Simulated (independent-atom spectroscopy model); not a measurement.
Photoelectron survey of CeClO

Material: CeClO, density 5.559 g/cm³ (from a cell in the Crystallography Open Database). Simulated survey. Each area is atoms × Dirac-Hartree-Slater cross section × dipole angular factor (unpolarised light) × TPP-2M mean free path, with flat transmission and tabulated elemental binding energies, so there are no chemical shifts. The TPP-2M gap parameter is set to 0, which shortens the paths if the solid is an insulator. At this photon energy non-dipole terms are ignored and TPP-2M is extrapolated. Listed are full shells bound by more than 14 eV, with kinetic energy above 150 eV and area above 1 % of the strongest (a doublet is listed only if both partners pass the cuts on binding and kinetic energy, and then whole if its stronger partner passes 1 %); Auger lines and the 2s levels of N, O and F are left out, and shallow levels are bands in real solids.

Input settings:

```yaml
task: "xps"
elements: ["Ce", "Cl", "O"]
counts: [1, 1, 1]
density: 5.559   # g/cm^3
photon_energy: 2984.3   # eV
source_analyser_angle: 60   # deg
valence_electrons: 22
tpp_gap_parameter: 0.0   # eV
```

Conditions: photon energy 2984.3 eV, 60° between source and analyser.

| binding energy (eV) | assignment | relative intensity |
| --- | --- | --- |
| 17.0 | Ce 5p3/2 | 4.1 |
| 18.0 | Cl 3s | 1.3 |
| 19.8 | Ce 5p1/2 | 2.2 |
| 37.8 | Ce 5s | 2.4 |
| 109.0 | Ce 4d | 35.7 |
| 200.0 | Cl 2p3/2 | 4.9 |
| 202.0 | Cl 2p1/2 | 2.5 |
| 206.5 | Ce 4p3/2 | 25.4 |
| 223.2 | Ce 4p1/2 | 13.3 |
| 270.0 | Cl 2s | 11.3 |
| 291.0 | Ce 4s | 11.7 |
| 532.0 | O 1s | 11.9 |
| 883.8 | Ce 3d5/2 | 100.0 |
| 902.4 | Ce 3d3/2 | 70.5 |
| 1187.0 | Ce 3p3/2 | 84.5 |
| 1274.0 | Ce 3p1/2 | 41.5 |
| 1436.0 | Ce 3s | 29.3 |
| 2822.0 | Cl 1s | 26.9 |

Q: How do the shares of the listed intensity compare with the atomic fractions?

A: Ce: 87.7 % of the intensity, 33.3 % of the atoms; Cl: 9.8 % of the intensity, 33.3 % of the atoms; O: 2.5 % of the intensity, 33.3 % of the atoms. Subshell cross sections and mean free paths differ from peak to peak.
